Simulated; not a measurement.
Consider the following.

BeTe:
```cif
data_Be2Te2
_chemical_formula_sum 'Be2 Te2'
_space_group_name_H-M_alt 'P 1'
_space_group_IT_number 1
_cell_length_a 3.96809
_cell_length_b 3.96809
_cell_length_c 6.54627
_cell_angle_alpha 90.000
_cell_angle_beta 90.000
_cell_angle_gamma 120.000
loop_
_space_group_symop_operation_xyz
  'x, y, z'
loop_
_atom_site_label
_atom_site_type_symbol
_atom_site_fract_x
_atom_site_fract_y
_atom_site_fract_z
_atom_site_occupancy
Be1 Be 0.66667 0.33333 0.99947 1
Be2 Be 0.33333 0.66667 0.49947 1
Te1 Te 0.66667 0.33333 0.62573 1
Te2 Te 0.33333 0.66667 0.12573 1
```

This is the HSE06-relaxed structure.

Task: All from HSE06 in a plane-wave PAW code, unless another level is named. Give the smallest direct gap on the standard path.

Result: 3.56 eV.

Task: Predict the band gap.

Result: 2.89 eV (indirect).

Task: Next, the conduction-band minimum?

Result: at M (3 equivalent valleys).

Space group P6_3mc (wurtzite). A made-up cell: these elements were put on the sites of a structure type; the Crystallography Open Database copy checked does not list it. COD files the formula under space group No. 216, so this cell is another polymorph or a model. Whether it is the stable phase at ambient conditions was not checked. The HSE06 relaxation kept the symmetry of its start; its stability against distortions is not shown here. The hybrid was solved on a coarse mesh, the path and, where they were found, the r²SCAN edge points; its band edges are the extreme levels among these. Spin–orbit coupling is left out wherever it is not named.

Potentials: the later of the program's two PAW sets.
